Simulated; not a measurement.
Starting cell, hypothetical Bi$_{2}$Te$_{3}$ (space group P-3m1):

```yaml
crystal:
  lattice:
    - [8.70380, 0.00000, 0.00000]
    - [-2.17595, 3.76886, 0.00000]
    - [0.00000, 0.00000, 10.56989]
  atoms:
    - { symbol: Bi, position: [0.16667, 0.66667, 0.19177] }
    - { symbol: Bi, position: [0.66667, 0.66667, 0.19177] }
    - { symbol: Bi, position: [0.33333, 0.33333, 0.80823] }
    - { symbol: Bi, position: [0.83333, 0.33333, 0.80823] }
    - { symbol: Te, position: [0.00000, 0.00000, 0.00000] }
    - { symbol: Te, position: [0.50000, 0.00000, 0.00000] }
    - { symbol: Te, position: [0.16667, 0.66667, 0.64464] }
    - { symbol: Te, position: [0.66667, 0.66667, 0.64464] }
    - { symbol: Te, position: [0.33333, 0.33333, 0.35536] }
    - { symbol: Te, position: [0.83333, 0.33333, 0.35536] }
```

The atoms are displaced by Q × the pattern below (from a DFPT mode at M = (0.5, 0.0, 0.0), largest move 1; Q in Å), at fixed cell. (q is in reciprocal vectors of the primitive cell; the cell shown is doubled to hold the pattern.)

```tsv
atom	x	y	z
Bi1	-0.500	0.866	0.000
Bi2	0.500	-0.866	0.000
Bi3	-0.500	0.866	0.000
Bi4	0.500	-0.866	0.000
Te7	-0.469	0.813	0.000
Te8	0.469	-0.813	0.000
Te9	-0.469	0.813	0.000
Te10	0.469	-0.813	0.000
```

Atoms not listed stay in place.

The numbers are results of PBEsol (plane waves to 420 eV, PAW, scalar-relativistic), not measurements. k mesh 9×9×3 (Γ-centred), Fermi-Dirac smearing 0.05 eV. Bi2Te3 was placed on the given prototype; in this space group it isn't among the measured cells at hand, so it is a hypothetical phase, unless it forms under other conditions; the measured ambient cells at hand have space group No. 166. Bi2Te3 was relaxed with its symmetry unable to fall. Spin-orbit coupling is left out, though Bi and Te are heavy.

At one point of the scan the forces (eV/Å) are:

| atom | Fx | Fy | Fz |
|---|---|---|---|
| Bi1 | 0.030 | -0.052 | 0.004 |
| Bi2 | -0.030 | 0.052 | 0.004 |
| Bi3 | 0.030 | -0.052 | -0.004 |
| Bi4 | -0.030 | 0.052 | -0.004 |
| Te5 | 0.000 | 0.000 | 0.000 |
| Te6 | 0.000 | 0.000 | 0.000 |
| Te7 | 0.015 | -0.031 | 0.000 |
| Te8 | -0.019 | 0.029 | 0.000 |
| Te9 | 0.019 | -0.029 | 0.000 |
| Te10 | -0.015 | 0.031 | 0.000 |

Task: Which point is it?
A) Q = 0.033 Å
B) Q = 0.100 Å
C) Q = 0.067 Å

Result: A, Q = 0.033 Å

(For displaced atoms, the force is minus the slope of the energy, and its curvature is a force constant, which sets phonon frequencies.)
